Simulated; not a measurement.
# Sc: stiffness from a series of strains

```yaml
crystal:
  lattice:
    - [0.00000, 2.27050, 2.27050]
    - [2.27050, 0.00000, 2.27050]
    - [2.27050, 2.27050, 0.00000]
  atoms:
    - { symbol: Sc, position: [0.00000, 0.00000, 0.00000] }
```

The cell is COD entry 9008483, as deposited and not checked against the literature; nothing was relaxed.

Spin polarisation is left out, and whether a magnetic state lies lower isn't shown here.

Level of theory: DFT, PBEsol, all-electron LAPW, scalar-relativistic.

Sampling and basis: a Γ-centred 12×12×12 k mesh, Fermi–Dirac smearing of 0.03 eV, basis error target 0.25 meV/atom, no spin polarisation.

The strain is applied along the Cartesian axes of the cell as listed (γ is the engineering shear, twice εxy = εyz = εzx). Fractional coordinates are held (clamped ions).

σ is the change of stress from the unstrained cell, whose pressure is 0.47 GPa (positive in compression); in σ tension is positive, so slopes are stress–strain coefficients at that pressure. In a metal the k mesh adds noise.

Only quantities that a quadratic follows smoothly over the whole series are listed; rougher ones are left out.

| γ | σxy (GPa) |
| --- | --- |
| -0.0200 | -0.72 |
| -0.0100 | -0.36 |
| 0.0000 | 0.00 |
| 0.0200 | 0.74 |

Problem. Fit the series and read off the stiffness at zero strain.

Solution. Least-squares fits y = p0 + p1 x + p2 x² to the rows give σxy (GPa): p1 = 36.5, p2 = 23. So C44 (clamped ions) = 36 GPa.

Problem. One run, at γ = 0.0100, is withheld. Predict its row.

Solution. The fits give 0.37; the run gave 0.39.

Timing: 5 timed runs behind this took 3.9 to 7.5 s of wall time each (median 5.7 s), on one thread of Intel Xeon 6975P-C (Granite Rapids). Launch command: `dft run input.yaml --threads 1 --pin off --max-ram 3072MiB --backend cpu --events-out ev --progress --plain --runs-dir out`. The hosts were shared, so the times are rough. The program was a development build.
